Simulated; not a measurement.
**Nb2Te: competing structures**

All numbers below come from DFT PBE, scalar-relativistic, plane waves, PAW. All cells share a 420 eV cutoff and Γ-centred k meshes spaced at most about 0.3 Å⁻¹ (about 0.25 or finer for metals, 2π included). No spin polarisation.

Energies over the elements count from the elements' standard structures at the same level, with no fitted energy shifts.

These are static total energies at zero pressure. Only the structures computed here compete, so a lower one can exist. The k mesh leaves some 4 meV/atom of noise in the energy of each metallic cell. Spin–orbit coupling, which can matter for Te, is left out. The reference form of Te is held partly by dispersion forces, which this level lacks.

Invented guesses were relaxed alike, and ends that match in structure were merged. ΔE counts from the first row. Coordination counts Te atoms around Nb (those within 1.25 times the shortest such distance or 1.15 times the sum of covalent radii, 1.27 where that leaves under three). The ends were matched against large subsets of the Crystallography Open Database and the Materials Project, so a missing match doesn't prove that a structure is unreported.

| # | reached from | type and space group | atoms | Å³/atom | coordination | ΔE (meV/atom) | gap on mesh (eV) | in databases |
| --- | --- | --- | --- | --- | --- | --- | --- | --- |
| 1 | a relaxed cell, shaken at random and relaxed again | Fmm2 (No. 42) | 3 | 20.6 | Nb 3 | 0 | 0.00 | no match |
| 2 | cadmium chloride type (R-3m) | anti-cadmium chloride, R-3m (No. 166) | 3 | 20.9 | Nb 3 | 182 | 0.00 | no match |
| 3 | random cell | P-6m2 (No. 187) | 3 | 21.0 | Nb 3 | 443 | 0.00 | no match |
| 4 | BaGa2 type (P6/mmm) | P6/mmm (No. 191) | 3 | 20.5 | Nb 6 | 548 | 0.00 | no match |
| 5 | random cell | P4/mmm (No. 123) | 3 | 21.7 | Nb 4 | 553 | 0.00 | no match |
| 6 | Be2B type (Fm-3m) | anti-fluorite, Fm-3m (No. 225) | 3 | 22.2 | Nb 4 | 588 | 0.00 | no match |
| 7 | random cell | P6/mmm (No. 191) | 3 | 21.6 | Nb 3 | 651 | 0.00 | no match |
| 8 | random cell | P6/mmm (No. 191) | 3 | 22.2 | Nb 1 | 912 | 0.00 | no match |
| 9 | rutile type (P4_2/mnm) | anti-rutile, P4_2/mnm (No. 136) | 6 | 24.9 | Nb 3 | 973 | 0.00 | no match |

The lowest: Space group Fmm2 (No. 42), orthorhombic, a = 3.474 Å, b = 12.494 Å, c = 5.701 Å. Nb is surrounded by 2 Nb at 2.74 Å, 3 Te at 2.82–2.85 Å and 8 Nb at 3.34–3.55 Å; Te is surrounded by 6 Nb at 2.82–2.85 Å and 6 Te at 3.34–3.47 Å. Its energy over the elements is −0.02 eV/atom. The formation energy is too near zero to say whether this cell lies below the elements. An observed structure of this formula, if there is one, may be missing.

```
Nb Te
1.0
     0.00000    6.24721    2.85067
     1.73688    0.00000    2.85067
     1.73688    6.24721    0.00000
Nb Te
2 1
Direct
  0.83069 0.50062 0.49938
  0.50062 0.83069 0.16931
  0.00249 0.00249 0.99750
```

The second: Space group R-3m (No. 166), trigonal, a = 3.362 Å, c = 19.195 Å. Nb is surrounded by 3 Nb at 2.76 Å, 3 Te at 2.95 Å and 6 Nb at 3.36 Å; Te is surrounded by 6 Nb at 2.95 Å and 6 Te at 3.36 Å. Counting Te atoms around Nb, the first and the second both have Nb 3. Shaken at random and relaxed again, row 3 falls into row 1, 0.44 eV/atom lower, so it is a saddle point or a shallow minimum. Cells without such a test can be saddle points. Some types were kept out of the candidates beforehand, so the set may lack a known form.
